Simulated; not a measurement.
CdNi3N (anti-perovskite, Pm-3m) is relaxed with DFT-PBE with PAW potentials. What lattice parameters of the conventional cell result?

a = 3.856 Å.

Is it a metal or does it have a gap at this level?

No gap at this level.

The workflow started from a Materials Project entry (that database holds measured and hypothetical structures alike); the Crystallography Open Database files this formula in space group No. 221, but the cells were not matched. Its standing as an ambient phase is unchecked. The cell was relaxed with PBE under the symmetry of its start; whether a distortion lowers the energy is not shown. The run is not spin-polarised. With an odd number of electrons in the cell and no spin polarisation, the count alone makes it a metal. Spin–orbit coupling is left out wherever it is not named.

Potentials: the later of the program's two PAW sets.
